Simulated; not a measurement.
## PaIn in the CrB-type structure

The computed numbers are results of PBE, scalar-relativistic (collinear spin) in a plane-wave PAW code at 420 eV, 12×12×8 k-mesh, Gaussian smearing of 0.05 eV. The datasets are the program's generated set soft_2.

```cif
data_structure
_symmetry_space_group_name_H-M 'P 1'
_symmetry_Int_Tables_number 1
_cell_length_a 6.6665
_cell_length_b 6.6665
_cell_length_c 4.9113
_cell_angle_alpha 90.000
_cell_angle_beta 90.000
_cell_angle_gamma 152.386
_cell_volume 101.17
loop_
_atom_site_label
_atom_site_type_symbol
_atom_site_fract_x
_atom_site_fract_y
_atom_site_fract_z
_atom_site_occupancy
Pa1 Pa 0.81134 0.18866 0.25000 1
Pa2 Pa 0.18866 0.81134 0.75000 1
In1 In 0.56163 0.43837 0.25000 1
In2 In 0.43837 0.56163 0.75000 1
```

The structure was built from a prototype; whether the compound forms in it isn't claimed.

Magnetic state: non-magnetic, site spin moments none.

Task: Which orbitals carry the states at the Fermi level, and how many states are there?

Result: Within 0.1 eV of it: Pa 5f 65 %, Pa 6d 23 % (shares among the projected shells; no valence p shell of Pa is among them). The density of states at the Fermi level is about 8.4 states/eV per cell, averaged over 0.3 eV.

Density of states (tetrahedra, averaged over 0.5 eV; states/eV per cell of 4 atoms; energy in eV from the Fermi level; projections on Löwdin-orthogonalised atomic orbitals, summed over sites):

```csv
E,total,Pa 5f up,Pa 5f down,Pa 6d up,Pa 6d down,In 5p
-6.60,0.8,0.0,0.0,0.1,0.1,0.2
-6.10,0.9,0.0,0.0,0.1,0.1,0.2
-5.60,1.4,0.0,0.0,0.2,0.2,0.3
-5.10,1.2,0.0,0.0,0.2,0.2,0.2
-4.60,0.8,0.0,0.0,0.1,0.1,0.2
-4.10,0.6,0.0,0.0,0.1,0.1,0.1
-3.60,0.8,0.0,0.0,0.1,0.1,0.3
-3.10,1.2,0.0,0.0,0.2,0.2,0.4
-2.60,3.0,0.1,0.1,0.7,0.7,1.0
-2.10,3.8,0.2,0.2,1.0,1.0,1.1
-1.60,3.0,0.2,0.2,0.8,0.8,0.8
-1.10,3.4,0.5,0.5,0.8,0.8,0.6
-0.60,4.1,0.9,0.9,0.8,0.8,0.4
-0.10,8.1,2.5,2.5,1.0,1.0,0.6
0.40,11.3,4.5,4.5,0.8,0.8,0.5
0.90,12.4,5.1,5.1,0.5,0.5,0.6
1.40,16.6,7.4,7.4,0.5,0.5,0.4
1.90,10.0,3.8,3.8,0.7,0.7,0.4
2.40,4.5,1.1,1.1,0.7,0.7,0.5
2.90,4.3,0.6,0.6,1.0,1.0,0.7
```

These numbers lack spin–orbit coupling. The run wasn't fully tested for a lower electronic state. The starting moments died out; a magnetic state reached from other starts isn't excluded.

Time and hardware: the run behind this (4 atoms in its input, 2 SCF iterations) needed 1.9 min of wall time on 2 threads (processor not recorded). The program was a development build.
